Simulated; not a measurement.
# MoS2, one structure, two calculations

Cell: a structure deposited in the COD, its atoms then relaxed with PBE in this cell.

```cif
data_MoS2
_symmetry_space_group_name_H-M 'P6_3/mmc'
_symmetry_Int_Tables_number 194
_cell_length_a 3.1690
_cell_length_b 3.1690
_cell_length_c 12.3240
_cell_angle_alpha 90.000
_cell_angle_beta 90.000
_cell_angle_gamma 120.000
loop_
_atom_site_label
_atom_site_type_symbol
_atom_site_symmetry_multiplicity
_atom_site_Wyckoff_symbol
_atom_site_fract_x
_atom_site_fract_y
_atom_site_fract_z
Mo Mo 2 c 0.3333 0.6667 0.2500
S S 4 f 0.3333 0.6667 0.6233
```

One atom of each set is listed.

First run. Method: Kohn–Sham DFT, PBE, plane waves and PAW, scalar-relativistic, collinear spin, 420 eV cutoff, Γ-centred 11×11×3 k-points, Fermi–Dirac smearing 0.02 eV. Start moments as typed (μB): 2 on each Mo, none on the rest.

```json
{"site": "Mo", "V_zz (10²¹ V/m²)": "-7.62", "η": "0.00"}
{"site": "S", "V_zz (10²¹ V/m²)": "-5.30", "η": "0.00"}
```

Second run. The same atoms and settings, except that the functional is LDA.

Task: What does the second run give?

Result: 

```json
{"site": "Mo", "V_zz": "-7.73", "η": "0.00", "change of V_zz": "-0.11"}
{"site": "S", "V_zz": "-5.32", "η": "0.00", "change of V_zz": "-0.02"}
```

The largest change of V_zz is on Mo, from -7.62 to -7.73. In per cent, |V_zz| changes by +1 on Mo, 0 on S (all sites that start above 0.5).

Without spin–orbit coupling (the program notes it for Mo) the gradients can shift by some per cent, and by up to a factor of two, as the program warns. The start moments die out, and the run ends without spin.
For the second run: At this cell the LDA pressure is -5 GPa, so with LDA the cell would shrink if it were relaxed. The largest force is 0.4 eV/Å, so the atoms aren't at the calculated equilibrium and relaxing them would move these values.

Cost: of two timed runs behind this (inputs of 6 atoms), the shorter took 3.5 s of wall time and the longer 7 s, on 4 threads of Intel Xeon 6975P-C (Granite Rapids). Launch command: `dft run input.yaml --threads 4 --pin off --max-ram 8192MiB --backend cpu --events-out ev --progress --plain --runs-dir out`. The hosts were shared, so the times are rough. The program was a development build.
